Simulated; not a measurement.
Calculated with an electronic-structure code: CrPbF3, settings compared

The command:

```bash
dft run input.yaml --threads 1 --pin off --max-ram 2560MiB --backend cpu --events-out ev --progress --plain --runs-dir out
```

The input file (plane waves):

```yaml
crystal:
  lattice:
    - [4.279743, 0.0, 0.0]
    - [0.0, 4.279743, 0.0]
    - [0.0, 0.0, 4.279743]
  atoms:
    - { symbol: Pb, position: [0.0, 0.0, 0.0] }
    - { symbol: F, position: [0.5, 0.0, 0.0] }
    - { symbol: F, position: [0.0, 0.5, 0.0] }
    - { symbol: F, position: [0.0, 0.0, 0.5] }
    - { symbol: Cr, position: [0.5, 0.5, 0.5] }
  symmetry: { tolerance: 0.0003 }
kpoints:
  mp_grid: { grid: [4, 4, 4], shift: [0, 0, 0] }
magnetization:
  spin_polarized: false
scf:
  occupations: { method: cold, width: 0.0791 }
hamiltonian:
  pseudopotentials: { kind: paw }
  xc: pbe
basis:
  ecutwfc: 420
output:
  forces: true
  stress: true
  eigenvalues: true
  write_density: true
  write_potential: true
  elf: true
  volumetric_format: npy
relax:
  max_steps: 40
  cell: {}
```

Origin of the cell: a known structure type with other elements, at an estimated volume, so it need not be a known compound.

Output of this run (shortened):

```
Pseudopotentials: kind: paw
Pseudopotential: Pb, paw, valence charge 14, recommended cutoff 420 eV (normal), Pb.paw
Pseudopotential: F, paw, valence charge 7, recommended cutoff 420 eV (normal), F.paw
Pseudopotential: Cr, paw, valence charge 14, recommended cutoff 420 eV (normal), Cr.paw
Functional definition: PBE
  exchange = pbe_x(kappa = kappa, mu = beta*pi^2/3)
  correlation = pbe_c(beta = beta)
Crystal: 5 atoms, lattice volume = 78.389 Å³
Basis set: ecut = 420 eV, 1551 PW (Γ), exchange–correlation on 60×60×60 points (8 copies of the dense FFT grid, shifted against one another)
Bands: 30, of which v1, the nominal top of the filled ones, is band 25 counted from 1 (24 counted from 0)
Symmetry: 48 space group operations
Space group: Pm-3m (ITA 221), of the structure as read, at distance tolerance 1.3e-3 Å
[… 7 lines left out …]
Initial density: superposition of atomic densities (neutral atoms: chi_scale 0, normalization atom), corrected by the library's trained network
Functional: x = pbe(κ = 0.804, μ = 0.219515), c = pbe(β = 0.066725)
SCF iter   1: F=—  HF=-17701.259859 eV  Δρ=1.40e-2  dr2=4.70e-2
SCF iter   2: F=—  HF=-17701.262704 eV  S|Δr|=    0.00e0  Δρ=8.97e-3  dr2=1.63e-2
SCF iter   3: F=—  HF=-17701.266930 eV  S|Δr|=    0.00e0  Δρ=2.22e-3  dr2=1.34e-3
SCF iter   4: F=—  HF=-17701.268026 eV  S|Δr|=    0.00e0  Δρ=9.01e-4  dr2=4.69e-4
SCF iter   5: F=—  HF=-17701.268150 eV  S|Δr|=    0.00e0  Δρ=2.70e-4  dr2=3.41e-5
SCF iter   6: F=—  HF=-17701.268192 eV  S|Δr|=    0.00e0  Δρ=6.73e-5  dr2=4.43e-6
SCF iter   7: F=—  HF=-17701.268193 eV  S|Δr|=    0.00e0  Δρ=3.30e-5  dr2=8.81e-7
SCF iter   8: F=-17701.268193 eV  HF=-17701.268193 eV  S|Δr|=    0.00e0  Δρ=1.00e-5  dr2=4.43e-8
relax step   1: F+E_penalty+E_count = -17701.268193 eV  Δ(F+E_penalty+E_count) = +0.000e0 eV  max|allowed force component| = 0.0 eV/Å  Δτ_max = 0.0000 Å  P = +23.990 GPa  Ω = 78.389 Å³  (8 SC […]
relax step   2: F+E_penalty+E_count = -17702.381341 eV  Δ(F+E_penalty+E_count) = -1.113e0 eV  max|allowed force component| = 0.0 eV/Å  Δτ_max = 0.0000 Å  P = +8.232 GPa  Ω = 90.272 Å³  energy […]
relax step   3: F+E_penalty+E_count = -17702.583122 eV  Δ(F+E_penalty+E_count) = -2.018e-1 eV  max|allowed force component| = 0.0 eV/Å  Δτ_max = 0.0000 Å  P = +1.061 GPa  Ω = 98.016 Å³  energ […]
relax step   4: F+E_penalty+E_count = -17702.583707 eV  Δ(F+E_penalty+E_count) = -5.843e-4 eV  max|allowed force component| = 0.0 eV/Å  Δτ_max = 0.0000 Å  P = -0.237 GPa  Ω = 99.542 Å³  energ […]
relax step   5: F+E_penalty+E_count = -17702.584523 eV  Δ(F+E_penalty+E_count) = -8.167e-4 eV  max|allowed force component| = 0.0 eV/Å  Δτ_max = 0.0000 Å  P = -0.000 GPa  Ω = 99.260 Å³  energ […]
relax step   6: F+E_penalty+E_count = -17702.829838 eV  Δ(F+E_penalty+E_count) = -2.453e-1 eV  max|allowed force component| = 0.0 eV/Å  Δτ_max = 0.0000 Å  P = +3.741 GPa  Ω = 99.260 Å³  stress off target by 3.74e0 GPa […]
relax step   7: F+E_penalty+E_count = -17702.890821 eV  Δ(F+E_penalty+E_count) = -6.098e-2 eV  max|allowed force component| = 0.0 eV/Å  Δτ_max = 0.0000 Å  P = +1.603 GPa  Ω = 103.775 Å³  ener […]
relax step   8: F+E_penalty+E_count = -17702.894418 eV  Δ(F+E_penalty+E_count) = -3.598e-3 eV  max|allowed force component| = 0.0 eV/Å  Δτ_max = 0.0000 Å  P = -0.008 GPa  Ω = 107.436 Å³  ener […]
relax step   9: F+E_penalty+E_count = -17702.924455 eV  Δ(F+E_penalty+E_count) = -3.004e-2 eV  max|allowed force component| = 0.0 eV/Å  Δτ_max = 0.0000 Å  P = +0.125 GPa  Ω = 107.436 Å³  stress off target by 1.25e-1 GPa […]
relax step  10: F+E_penalty+E_count = -17702.923932 eV  Δ(F+E_penalty+E_count) = +5.236e-4 eV  max|allowed force component| = 0.0 eV/Å  Δτ_max = 0.0000 Å  P = +0.007 GPa  Ω = 107.731 Å³  ener […]
relax step  11: F+E_penalty+E_count = -17702.925018 eV  Δ(F+E_penalty+E_count) = -1.086e-3 eV  max|allowed force component| = 0.0 eV/Å  Δτ_max = 0.0000 Å  P = +0.010 GPa  Ω = 107.731 Å³  stress off target by 1.03e-2 GPa […]
SCF 11 converged in 9 iterations: F = -17702.925018 eV  dr2 = 2.73e-12
basis re-selected at this cell: Δ(F+E_penalty+E_count) = -1.086e-3 eV, ΔP = +0.004 GPa vs the last step (what re-selecting the basis moved, of the pressure what is left beyond the Pulay corre […]
SCF converged after 9 iterations
Stability not checked: this state was not tested for a lower state beside it, because cold or Methfessel-Paxton smearing, or corrected tetrahedra, fill the levels in a way that the test cannot read (fill_not_monotonic; […]
Free energy (F): -17702.925018 eV
Harris-Foulkes:  -17702.925018 eV  (|F-HF|=0.00e0)
Internal energy: -17702.891977 eV  (E = F + TS)
E sigma→0 (E₀):  -17702.914004 eV
Entropy (-TS):   -0.033041 eV (-6.608 meV/atom)
Fermi energy:    5.156900 eV
--- Per-component energies (eV) ---
  E_band       = -544.187485
  E_kinetic    = 1246.429524
  E_local      = -5249.600832  (includes V_loc(G=0)·N_el)
  E_nonlocal   = 659.161618
  E_hartree    = 2091.568006
  E_xc         = -593.967557
  E_vxc        = -608.684215  (∫ρ·V_xc dr)
  E_paw        = -12204.026302  (= ΣΔE_a)
  E_vpaw       = -774.636349  (= ΣTr[D̂ρ^β])
  E_aug_tail   = 0.006722  (compensation charges beyond the density's cutoff)
  E_ewald      = -3652.463156
  E_smearing   = -0.033041  (= −TS)
  Σ components = -17702.925018   (vs F -17702.925018, Δ=0.00e0)
--- Forces (eV/Å), atoms counted from 1 ---
  atom   1  Pb    -0.000000     0.000000    -0.000000
  atom   2  F      0.000000     0.000000     0.000000
  atom   3  F      0.000000    -0.000000     0.000000
  atom   4  F      0.000000    -0.000000    -0.000000
  atom   5  Cr     0.000000     0.000000    -0.000000
  max |Σ_I F_I| component: 0.0 eV/Å
--- Stress (GPa, compression-positive) ---
        0.010349      -0.000000      -0.000000
       -0.000000       0.010349       0.000000
       -0.000000       0.000000       0.010349
  P = ⅓ Tr σ = 0.0103 GPa (0.103 kbar)
--- Relaxed structure (8 steps of the walk, 8 accepted, 3 SCFs on fresh bases) ---
  F+E_penalty+E_count = -17702.925018 eV   max|allowed force component| = 0.0 eV/Å   (the final SCF, on the basis selected at the relaxed cell)
  cell:  # Å, volume = 107.7311 Å³
    - [4.758248, 0.0, 0.0]
    - [0.0, 4.758248, 0.0]
    - [0.0, 0.0, 4.758248]
  atoms:
    - { symbol: Pb, position: [0.0, 0.0, 0.0] }
    - { symbol: F, position: [0.5, 0.0, 0.0] }
    - { symbol: F, position: [0.0, 0.5, 0.0] }
    - { symbol: F, position: [0.0, 0.0, 0.5] }
    - { symbol: Cr, position: [0.5, 0.5, 0.5] }
```

The same input was run again with these changes:

1. `scf.algorithm` default → density_mixing; `basis.ecutwfc` 420 → "18.4 Ry"
2. `hamiltonian.xc` pbe → revpbe
3. `basis.ecutrho_ratio` default → 6; `basis.ecutwfc` 420 → "700 eV"
4. `scf.mixing.algorithm` default → broyden; `scf.mixing.beta` default → 0.1

| run | end | SCF iterations | volume (Å³/atom) | max force component (eV/Å) | moment (μB) | ΔE(σ→0) (meV/atom) |
| --- | --- | --- | --- | --- | --- | --- |
| base | converged | 99 | 21.55 | 0.000 | – | 0 |
| 1 | relaxation steps ran out | 366 | – | – | – | – |
| 2 | converged | 95 | 22.62 | 0.000 | – | – |
| 3 | converged | 53 | 21.57 | 0.000 | – | -3.87 |
| 4 | converged | 170 | 21.55 | 0.000 | – | 0.00 |

Energies are compared only where functional, datasets, charge and starting cell are the same.

Caveats of the base run: no spin polarisation, so a magnetic state may lie lower; no spin-orbit coupling, though heavy elements are present; the k mesh is coarse if the cell is a metal; the relaxation held the start's symmetry, so the end may be a saddle point.

Run 2: forces of this functional can be a tenth off on datasets made under PBE.

Time of the base run: 27 s on 1 thread of Arm Neoverse V1 (shared host), peak memory 0.38 GiB, from the program's own first density.
